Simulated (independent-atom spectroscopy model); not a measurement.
**X-ray reflectivity of WSe₂ / SiC / MgF₂ / NbN / SiO₂**

Calculated: specular X-ray reflectivity by Parratt recursion with Névot-Croce roughness and Henke factors; no beam divergence or background; θ is the grazing angle of incidence, not 2θ. Photon energy 10000 eV; layers from the top.

```
layer  density (g/cm³)  thickness (nm)  roughness of its top (nm)
 WSe₂             8.52            23.5                       0.88
  SiC             2.95            11.3                       0.66
 MgF₂             3.07            7.99                       0.55
  NbN             8.32            4.63                       0.83
 SiO₂              2.2       substrate                       0.99
```

(θ (°), log₁₀ R): (0.070, -0.01), (0.090, -0.01), (0.110, -0.02), (0.130, -0.02), (0.150, -0.02), (0.170, -0.03), (0.190, -0.03), (0.210, -0.04), (0.230, -0.05), (0.250, -0.06), (0.270, -0.09), (0.290, -0.17), (0.310, -0.41), (0.330, -0.91), (0.350, -0.90), (0.370, -0.60), (0.390, -1.27), (0.410, -1.65), (0.430, -1.29), (0.450, -2.79), (0.470, -1.45), (0.490, -1.20), (0.510, -1.63), (0.530, -2.62), (0.550, -1.90), (0.570, -2.11), (0.590, -3.74), (0.610, -2.15), (0.630, -2.01), (0.650, -2.48), (0.670, -3.57), (0.690, -2.71), (0.710, -2.73), (0.730, -3.11), (0.750, -3.02), (0.770, -2.97), (0.790, -3.37), (0.810, -4.67), (0.830, -4.00), (0.850, -3.47), (0.870, -3.22), (0.890, -3.22), (0.910, -3.60), (0.930, -4.88), (0.950, -4.32), (0.970, -4.30), (0.990, -4.97), (1.010, -3.82), (1.030, -3.51), (1.050, -3.64)

The reflectivity stays below one half from 0.31° on. Away from its ends the grid shows 10 minima deeper than 0.02 in log₁₀ R, and log₁₀ R is -3.6 at 1.05°. Above the critical angle this step would barely resolve the fastest fringes.
